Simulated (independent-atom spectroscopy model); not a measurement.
## X-ray reflectivity of La / Al₂O₃

Calculated: specular X-ray reflectivity by Parratt recursion with Névot-Croce roughness and Henke factors; no beam divergence or background; θ is the grazing angle of incidence, not 2θ. Photon energy 8047.8 eV; layers from the top.

```
layer  density (g/cm³)  thickness (nm)  roughness of its top (nm)
   La             5.46            35.3                       0.94
Al₂O₃             3.95       substrate                       0.71
```

```
θ (°)  log₁₀ R
 0.08    -0.04
 0.11    -0.06
 0.14    -0.08
 0.17    -0.10
  0.2    -0.13
 0.23    -0.18
 0.26    -0.24
 0.29    -0.38
 0.32    -0.69
 0.35    -1.00
 0.38    -1.26
 0.41    -1.55
 0.44    -1.63
 0.47    -1.86
  0.5    -2.11
 0.53    -2.12
 0.56    -2.25
 0.59    -2.54
 0.62    -2.61
 0.65    -2.60
 0.68    -2.80
 0.71    -3.06
 0.74    -3.03
 0.77    -3.04
  0.8    -3.29
 0.83    -3.52
 0.86    -3.43
 0.89    -3.46
 0.92    -3.74
 0.95    -3.95
 0.98    -3.82
 1.01    -3.85
 1.04    -4.16
 1.07    -4.37
  1.1    -4.20
 1.13    -4.24
 1.16    -4.57
 1.19    -4.81
 1.22    -4.60
 1.25    -4.61
 1.28    -4.97
 1.31    -5.26
 1.34    -5.00
 1.37    -4.99
  1.4    -5.35
 1.43    -5.73
 1.46    -5.42
 1.49    -5.37
 1.52    -5.73
 1.55    -6.24
```

The reflectivity stays below one half from 0.29° on. Away from its ends the grid shows 7 minima deeper than 0.02 in log₁₀ R, and log₁₀ R is -6.2 at 1.55°.
